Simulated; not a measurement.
A starting guess for ScAl3:

```xyz
4
Lattice="4.0664 0.0000 0.0000 0.0000 4.0664 0.0000 0.0000 0.0000 4.0664" Properties=species:S:1:pos:R:3 pbc="T T T"
Al     0.0000     2.0332     2.0332
Al     2.0332     2.0332     0.0000
Al     2.0332     0.0000     2.0332
Sc     0.0000     0.0000     0.0000
```

Q: What pressure does PBE in a plane-wave PAW code find here?

A: 2.7 GPa.

Q: Cell and atoms are relaxed under the start's symmetry. What changes?

A: The volume grows by 2.9 % and the energy changes by -4 meV/atom; space group Pm-3m. Structure at the end of this first relaxation, on a coarse k-mesh:
```xyz
4
Lattice="4.1060 0.0000 0.0000 0.0000 4.1060 0.0000 0.0000 0.0000 4.1060" Properties=species:S:1:pos:R:3 pbc="T T T"
Al     0.0000     2.0530     2.0530
Al     2.0530     2.0530     0.0000
Al     2.0530     0.0000     2.0530
Sc     0.0000     0.0000     0.0000
```

The PBE relaxation kept the symmetry of its start. No spin polarisation was allowed.

Potentials: the later of the program's two PAW sets.
